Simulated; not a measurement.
Q: Ga in space group Cmcm (No. 63; Ga on 8g) is relaxed with plane-wave PAW r²SCAN. What lattice parameters of the conventional cell result?

A: a = 7.621 Å, b = 4.615 Å, c = 4.555 Å.

Q: Give the free coordinates with the occupied sites.

A: In one choice of origin and axes:

| atom | site | symmetry | x | y | z |
|---|---|---|---|---|---|
| Ga | 8g | ..m | 0.1629 | 0.1681 | 0.2500 |

The first step of the workflow began from a Materials Project structure, measured or hypothetical; the Crystallography Open Database files this formula in space group No. 63, but the cells were not matched. It is not the phase usual at ambient conditions (space group No. 64). The cell was relaxed with r²SCAN under the symmetry of its start; of distortions, only those at the zone centre were tested. Axis ratios of metals converge slowly with the k-mesh, so a and c are less sure than the volume.

Potentials: the later of the program's two PAW sets.
